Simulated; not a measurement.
Here is the system:

ZnGeN2:
```cif
data_Ge4N8Zn4
_chemical_formula_sum 'Zn4 Ge4 N8'
_space_group_name_H-M_alt 'P 1'
_space_group_IT_number 1
_cell_length_a 5.44671
_cell_length_b 6.42482
_cell_length_c 5.18752
_cell_angle_alpha 90.000
_cell_angle_beta 90.000
_cell_angle_gamma 90.000
loop_
_space_group_symop_operation_xyz
  'x, y, z'
loop_
_atom_site_label
_atom_site_type_symbol
_atom_site_fract_x
_atom_site_fract_y
_atom_site_fract_z
_atom_site_occupancy
Zn1 Zn 0.58367 0.87545 0.99941 1
Zn2 Zn 0.41633 0.12455 0.49941 1
Zn3 Zn 0.91633 0.37545 0.49941 1
Zn4 Zn 0.08367 0.62455 0.99941 1
Ge1 Ge 0.07666 0.12543 0.00025 1
Ge2 Ge 0.92334 0.87457 0.50025 1
Ge3 Ge 0.42334 0.62543 0.50025 1
Ge4 Ge 0.57666 0.37457 0.00025 1
N1 N 0.59786 0.85968 0.39238 1
N2 N 0.40214 0.14032 0.89238 1
N3 N 0.90214 0.35968 0.89238 1
N4 N 0.09786 0.64032 0.39238 1
N5 N 0.56608 0.38994 0.35896 1
N6 N 0.43392 0.61006 0.85896 1
N7 N 0.93392 0.88994 0.85896 1
N8 N 0.06608 0.11006 0.35896 1
```

This is the r²SCAN-relaxed structure.

Problem. All from r²SCAN in a plane-wave PAW code, unless another level is named. Give the formation energy from the elements (no fitted shifts).

Solution. -0.33 eV/atom.

Problem. And the band gap?

Solution. 2.30 eV (direct).

Problem. Next, the valence-band maximum?

Solution. at Γ.

Space group Pna2_1. The cell was relaxed with r²SCAN under the symmetry of its start. The references are the lowest solids computed at this level, not always the standard phases (solids in place of the gases). Spin–orbit coupling is left out wherever it is not named.

Potentials: the later of the program's two PAW sets.
